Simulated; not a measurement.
## HfRu3: what symmetry allows forces and stress to be

```yaml
crystal:
  lattice:
    - [3.95577, 0.00000, 0.00000]
    - [0.00000, 3.95577, 0.00000]
    - [0.00000, 0.00000, 3.95577]
  atoms:
    - { symbol: Hf, position: [0.00000, 0.00000, 0.00000] }
    - { symbol: Ru, position: [0.50000, 0.50000, 0.00000] }
    - { symbol: Ru, position: [0.50000, 0.00000, 0.50000] }
    - { symbol: Ru, position: [0.00000, 0.55688, 0.50000] }
```

Computed with DFT PBE, scalar-relativistic, plane waves, PAW.

Settings: cutoff 420 eV, Γ-centred mesh 10×10×10 on the computed 4-atom cell, Gaussian smearing of 0.10 eV; no spin polarisation.

This distorted cell has space group Pmm2, with 4 operations.

Question: Without a calculation: in which directions can each atom feel a force?

Answer: A force must be left unchanged by every operation that keeps its atom in place, so it lies in the space that those operations leave fixed. Atoms that the group maps onto each other feel forces of one size.
```tsv
atom	site symmetry	operations at the site	equivalent to atom	allowed force (Cartesian)
Hf1	mm2	4	1	along (0.00, 1.00, 0.00)
Ru2	mm2	4	2	along (0.00, 1.00, 0.00)
Ru3	mm2	4	3	along (0.00, 1.00, 0.00)
Ru4	mm2	4	4	along (0.00, 1.00, 0.00)
```

That leaves 4 independent force components of 12, tied by 1 condition that the forces sum to zero, so 3 remain. A relaxation in this cell that keeps the symmetry moves the atoms in these directions alone.

Question: And the stress tensor?

Answer: It must be invariant under the point group, which leaves 3 independent components: yz, xz, xy vanish.

Question: Do the computed values obey this?

Answer: Yes. Forces (eV/Å):
```
Hf1  0.000  1.225  0.000
Ru2  0.000 -0.007  0.000
Ru3  0.000  0.671  0.000
Ru4  0.000 -1.889  0.000
```

Stress (GPa, compression positive, xx yy zz yz xz xy): 0.82 1.11 2.46 0.00 0.00 0.00. The program imposes the same operations on density, forces and stress, so this confirms the analysis and is no independent test of the calculation.

Spin–orbit coupling is left out, which can shift energies with elements as heavy as these.

Cost: the PBE single point behind this (4 atoms in its input) took 62 s of wall time on one thread (processor not recorded). Command: `dft run input.yaml --threads 1 --pin off --max-ram 1331MiB --backend cpu --events-out ev --progress --plain --runs-dir out`. The program was a development build.
